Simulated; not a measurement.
# K$_{4}$Br$_{2}$O: computed property card

K4Br2O:
```
K4Br2O
1.0
   -2.57082     2.57082     8.26215
    2.57082    -2.57082     8.26215
    2.57082     2.57082    -8.26215
K Br O
4 2 1
Direct
  0.15439   0.15439   0.00000
  0.84561   0.84561   0.00000
  0.50000   0.00000   0.50000
  0.00000   0.50000   0.50000
  0.35594   0.35594   0.00000
  0.64406   0.64406   0.00000
  0.00000   0.00000   0.00000
```

Space group I4/mmm (No. 139); conventional cell a = 5.142 Å, b = 5.142 Å, c = 16.524 Å, α = 90.00°, β = 90.00°, γ = 90.00°.

Method: the unnamed program at the r²SCAN level (PAW). The cell and atoms are relaxed at this level. Other levels are named where they apply.

### Cell and energy

```
Quantity                                                      Result
-----------------------------------------------------  -------------
Volume per atom                                             31.20 Å³
Density                                                   2.53 g/cm³
Formation energy from the elements (no fitted shifts)  -1.64 eV/atom
```

### Electronic structure

```
Property                                                                           Value
------------------------------------------------  --------------------------------------
Band gap                                                                1.41 eV (direct)
Valence-band maximum                                                                at Γ
Conduction-band minimum                                                             at Γ
Electron effective mass                           0.40, 0.40, 0.45 mₑ (principal values)
Electron effective mass with spin–orbit coupling  0.40, 0.40, 0.45 mₑ (principal values)
Hole effective mass, band 1 of 2 at the edge                4.8 along x, 23 along z (mₑ)
Hole effective mass, band 2 of 2 at the edge               0.61 along x, 23 along z (mₑ)
Hole effective mass with spin–orbit coupling          1.1, 1.1, 22 mₑ (principal values)
HSE06 gap on the r²SCAN cell                                                     2.19 eV
Gap with spin–orbit coupling                                                     1.40 eV
```

### Mechanics

```
Quantity                               Value
----------------------------------  --------
Bulk modulus (Birch–Murnaghan fit)  18.0 GPa
Pressure derivative B′                   5.2
```

### Charges

```
Property                                      Result
-------------  -------------------------------------
Bader charges  K +0.79 to +0.83, Br -0.86, O -1.52 e
```

The workflow started from a Materials Project entry (that database holds measured and hypothetical structures alike); the Crystallography Open Database files this formula in space group No. 139, but the cells were not matched. Whether it is the stable phase at ambient conditions was not checked. Symmetry was held in the r²SCAN relaxation; whether a distortion lowers the energy is not shown. The references are the lowest solids computed at this level, not always the standard phases (solids in place of the gases). Spin–orbit coupling is left out wherever it is not named.

Potentials: the later of the program's two PAW sets.
